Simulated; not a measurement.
# ZrGe and its competing phases

These are results of an electronic-structure code, DFT PBE, scalar-relativistic, plane waves, PAW, not measurements. Settings: cutoff 420 eV, Γ-centred meshes spaced at most about 0.3 Å⁻¹, and about 0.25 Å⁻¹ or finer for metals (2π included), Gaussian smearing. No spin polarisation.

Formation energies are uncorrected and refer to the elements' standard structures at the same level.

These are static total energies at zero pressure.

The competitors are the elements and 5 reference phases of this chemical system (from databases or known types: Zr3Ge, Zr5Ge3, Zr5Ge4, ZrGe, ZrGe2), relaxed at the same level; other known phases may be missing.

The candidate was reached from: random sheet. This is a two-dimensional sheet: the third axis spans vacuum and isn't periodic.

```
CELL_PARAMETERS angstrom
3.69727 0.59900 0.00000
-0.59890 3.69728 0.00000
0.00000 0.00000 23.80000
ATOMIC_POSITIONS crystal
Zr 0.00000 0.00000 0.29412
Ge 0.50000 0.50000 0.29412
```

Task: Where does it stand against these competitors?

Result: Not the lowest form: another structure of the same formula lies lower. Its formation energy is 0.377 eV/atom. The lowest competing phase at this composition is this:

| phase | space group | source | share of atoms | ΔE_f (eV/atom) |
| --- | --- | --- | --- | --- |
| ZrGe | Pnma (No. 62) | Materials Project | 1.0000 | -0.817 |

The candidate lies 1.19 eV/atom above this phase. The rivals are bulk phases, so the margin includes the cost of making a free sheet.
